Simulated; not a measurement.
**Competing defect configurations in cubic perovskite KNbO3, charge 0**

Calculated with an electronic-structure code (density functional theory, PAW, plane waves); no spin–orbit coupling unless a column names it. Supercell K8MgNb6O24, charge 0, a = 7.973 Å, b = 7.973 Å, c = 7.973 Å, α = 90.00°, β = 90.00°, γ = 90.00°, the single k point (¼, ¼, ¼) without its symmetry partners. All starts hold the same atoms, so total energies compare directly. Each was relaxed with PBEsol in a fixed cell; other functionals are single points on PBEsol atoms.

Starts (places in fractions of the cell):
- start 1: Mg started on a Nb site and a Nb vacancy, 6.90 Å apart on the ideal sites at (0.250, 0.250, 0.250; 0.750, 0.750, 0.750)
- start 2: Mg started on a Nb site and a Nb vacancy, 5.64 Å apart on the ideal sites at (0.250, 0.250, 0.250; 0.250, 0.750, 0.750)
- start 3: Mg started on a Nb site and a Nb vacancy, 3.99 Å apart on the ideal sites at (0.250, 0.250, 0.250; 0.250, 0.250, 0.750)

Question: Which start is likely to end lowest, and by about how much?

Answer: PBEsol: start 3, by 5.98 eV over the next; HSE06: start 3, by 7.16 eV over the next of those run.

```
  start  PBEsol energy above the lowest (eV)  HSE06 energy above the lowest (eV)  moment (μB; PBEsol, HSE06)    nearest atoms at the end (Å)
start 1                                 5.98                                7.16                    8.0; 8.0  O 2.03, O 2.04, O 2.04, O 2.06
start 2                                 6.07                                   –                      8.0; –  O 2.05, O 2.05, O 2.06, O 2.06
start 3                                 0.00                                0.00                    2.0; 2.0  O 1.89, O 1.95, O 2.04, O 2.04
```

The functionals agree on the lowest. By HSE06 the Boltzmann weight of the second against the lowest is about 8e-37 at 1000 K, before site counts and vibrations. In start 3 the two lie half a cell apart, so each meets a partner on both sides. In start 3 an atom moved over 1.2 Å, so the end is another structure than the start's name says. The ends differ in spin, and semilocal functionals are unreliable for the order of spin states.

Nearest atoms count from the first placed atom, else from the first vacant site. Each end is a point of small forces, not tested as a minimum, and a lower structure may exist that no start reached. The ideal cubic host may itself distort, and open points of one kind can be equal by symmetry.

Wall time of the runs with 39 atoms in the input: PBEsol relaxation (3 runs), 47 s to 2.8 min each on 7 to 8 threads, plus one NVIDIA GB200 GPU for one of the runs; HSE06 single point (2 runs), 9.6 s to 9.7 min each on 7 to 8 threads, plus one NVIDIA GB200 GPU for one of the runs. They ran on 7 to 8 threads of Arm Neoverse V2, plus one NVIDIA GB200 GPU for 2 of the runs. Launch command of the longest: `dft run in.yaml --threads 7 --pin off --max-ram 13300MiB --runs-dir r --events-out ev --progress --plain`. This isn't a like-for-like benchmark. The machines were shared, and the program was a development build.
